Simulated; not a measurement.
An input for a plane-wave PAW code:

```yaml
crystal:
  lattice:
    - [0.0, 3.0073211336, 3.0073211336]
    - [3.0073211336, 0.0, 3.0073211336]
    - [3.0073211336, 3.0073211336, 0.0]
  atoms:
    - { symbol: Ac, position: [0.5, 0.5, 0.5] }
    - { symbol: S, position: [0.0133008742, 0.0133008742, -0.0133008742] }
basis:
  ecutwfc: 600
  ecutrho_ratio: 5
kpoints:
  mp_grid: { grid: [10, 10, 10] }
hamiltonian:
  xc: pbesol
scf:
  occupations: { method: gaussian, width: 0.05 }
output:
  forces: true
  stress: true
  eigenvalues: true
```

This is a trial structure made by placing the elements on a prototype's sites, so it needn't be the stable form.

Problem. Predict the main results.

Solution. Pressure 0.2 GPa, gap on the mesh zero (metallic), largest force component 0.523 eV/Å (PBEsol, scalar-relativistic).

What the program printed, in part:

```
Pseudopotentials: kind: paw
Pseudopotential: Ac, paw, valence charge 21, recommended cutoff 590 eV (normal), Ac.paw
Pseudopotential: S, paw, valence charge 6, recommended cutoff 420 eV (normal), S.paw
Crystal: 2 atoms, lattice volume = 54.396 Å³
Basis set: ecut = 600 eV, 1837 PW (Γ), exchange–correlation on 80×80×80 points (8 copies of the dense FFT grid, shifted against one another)
Bands: 18, of which v1, the nominal top of the filled ones, is band 14 counted from 1 (13 counted from 0)
Symmetry: 8 space group operations
Space group: I4mm (ITA 107), of the structure as read, at distance tolerance 3.8e-5 Å
k-points: 102 of 1000 (time reversal used)
Initial density: superposition of atomic densities (chi_scale 0.1, normalization cell, long waves kept (reshape's long-wave potential 0.00 eV rms))
Initial wavefunctions: pseudopotential atomic-orbital guess
Functional: x = pbesol(κ = 0.804, μ = 0.12346), c = pbesol(β = 0.046)
```

SCF trace (energy estimate counted from the last row):
```
iteration   ΔE (eV)  density residual (eV)
        1    -0.240                6.84e-1
        2    -0.076                2.03e-1
        3  -3.1e-03                1.11e-2
        4  -1.4e-05                5.05e-4
        5   7.0e-06                1.59e-5
        6   1.0e-06                1.15e-6
        7     0.000                2.50e-8
```

```
SCF 1 converged in 7 iterations: F = -16747.449025 eV  dr2 = 2.50e-8
SCF converged after 7 iterations
Free energy (F): -16747.449025 eV
E sigma→0 (E₀):  -16747.448770 eV
Entropy (-TS):   -0.000510 eV (-0.255 meV/atom)
Fermi energy:    13.775974 eV
--- Forces (eV/Å), atoms counted from 1 ---
  atom   1  Ac     0.00000000     0.00000000     0.52268866
  atom   2  S      0.00000000     0.00000000    -0.52265645
--- Stress (GPa, compression-positive) ---
        0.004196       0.000000       0.000000
        0.000000       0.004196       0.000000
        0.000000       0.000000       0.553868
  P = ⅓ Tr σ = 0.1874 GPa (1.874 kbar)
```

It took roughly 23 core-seconds on a shared host.

Total energies depend on the potentials used, so only differences within one code and one set of settings carry meaning.

No spin–orbit coupling, a notable omission for heavy elements. The cell is a metal with an odd number of electrons, and spin polarisation wasn't tried.
